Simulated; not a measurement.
How far is this Na4TeC from the hull?

Level of theory: DFT PBE, scalar-relativistic, plane waves, PAW. All cells share a 420 eV cutoff and Γ-centred k meshes spaced at most about 0.3 Å⁻¹ (about 0.25 or finer for metals, 2π included). No spin polarisation.

The zero of energy is the elements' standard structures at the same level; no fitted shifts are applied.

These are static total energies at zero pressure. These runs have no spin–orbit coupling, which can matter for Te. The reference forms of C and Te are held partly by dispersion forces, which this level lacks.

The competitors are the elements and 4 reference phases of this chemical system (from databases or known types: Na2Te, Na2TeC2, NaC, NaTe3), relaxed at the same level; other known phases may be missing.

The candidate was reached from: ordered mixture on the anion sites of antifluorite.

Space group P4/mmm (No. 123). a = 4.729 Å, b = 4.729 Å, c = 7.063 Å, α = 90.00°, β = 90.00°, γ = 90.00°
```
atom  site  symmetry       x       y       z
  Na    4i      2mm. 0.5000  0.0000  0.2200
  Te    1d     4/mmm  0.5000  0.5000  0.5000
   C    1a     4/mmm  0.0000  0.0000  0.0000
```

Q: Where does it stand against these competitors?

A: Not stable. Its formation energy is 0.352 eV/atom. The lowest competing mixture at this composition is this:

```tsv
phase	space group	source	share of atoms	ΔE_f (eV/atom)
Na	-	element	0.3333	-0.0014
C	-	element	0.1667	-0.0002
Na2Te	Fm-3m (No. 225)	COD	0.5000	-0.940
```

The lowest database cells of Na (-0.0014) and C (-0.0002) lie slightly below the reference, hence the non-zero entries.

The mixture lies at -0.470 eV/atom, and the candidate lies 0.82 eV/atom above it. The candidate matches no cell in the subsets of the Crystallography Open Database and the Materials Project at hand. A phase this far over the hull is unlikely to be made.
